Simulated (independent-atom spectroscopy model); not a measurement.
# Simulated characterisation of MgTiInS₄

Density 3.453 g/cm³ (from a DFT-relaxed cell); formula mass 315 g/mol; mass fractions Mg 7.7 %, Ti 15.2 %, In 36.4 %, S 40.7 %.

**Photoelectron survey.** Simulated without chemical shifts from Dirac-Slater cross sections, dipole angular factors and TPP-2M paths; analyser transmission is flat. The TPP-2M gap parameter is set to 0, which shortens the paths if the solid is an insulator. Listed are full shells bound by more than 14 eV, with kinetic energy above 150 eV and area above 1 % of the strongest (a doublet is listed only if both partners pass the cuts on binding and kinetic energy, and then whole if its stronger partner passes 1 %); Auger lines and the 2s levels of N, O and F are left out, and shallow levels are bands in real solids.

Conditions: photon energy 1486.7 eV, 54.7° between source and analyser.

```
binding energy (eV)  assignment  relative intensity
               16.9    In 4d5/2                13.3
               17.7    In 4d3/2                 9.3
               32.6       Ti 3p                 8.0
               49.3       Mg 2p                 3.3
               58.7       Ti 3s                 4.6
               73.5       In 4p                23.6
               88.6       Mg 2s                 5.5
              122.9       In 4s                 7.0
              162.5     S 2p3/2                40.4
              163.6     S 2p1/2                20.7
              230.9        S 2s                50.9
              443.9    In 3d5/2               100.0
              451.4    In 3d3/2                68.7
              453.8    Ti 2p3/2                38.6
              460.2    Ti 2p1/2                19.8
              560.9       Ti 2s                22.8
              665.3    In 3p3/2                57.5
              703.2    In 3p1/2                27.3
              827.2       In 3s                17.5
             1303.0       Mg 1s                26.4
```

**Electron-excited X-ray lines.** Line intensities are computed for a thin foil, without absorption or detector efficiency. Only a fixed set of main lines is modelled (Kα, Kβ; from Sc Lℓ, Lη, Lα, Lβ1-4,6,15, Lγ1-3; from Gd Mα and Mβ, which are rough), and Siegbahn partners within 80 eV are merged at their weighted mean. Lines under 0.5 % are left out.

Conditions: 300 keV beam, spectrum up to 20 keV.

```csv
energy (keV),assignment,relative intensity
0.395,Ti Lℓ,2.5
0.401,Ti Lη,0.87
0.452,"Ti Lα1,2",6.0
0.458,Ti Lβ1,2.2
0.529,"Ti Lβ3,4",0.83
1.254,"Mg Kα1,2",20.4
2.307,"S Kα1,2",100.0
2.464,"S Kβ1,3",6.2
2.905,In Lℓ,1.0
3.286,"In Lα1,2",27.7
3.487,In Lβ1,10.9
3.559,"In Lβ3,4",2.8
3.714,"In Lβ2,15",3.0
3.922,In Lγ1,1.2
4.160,"In Lγ2,3",0.54
4.509,"Ti Kα1,2",28.3
4.932,"Ti Kβ1,3",3.7
```
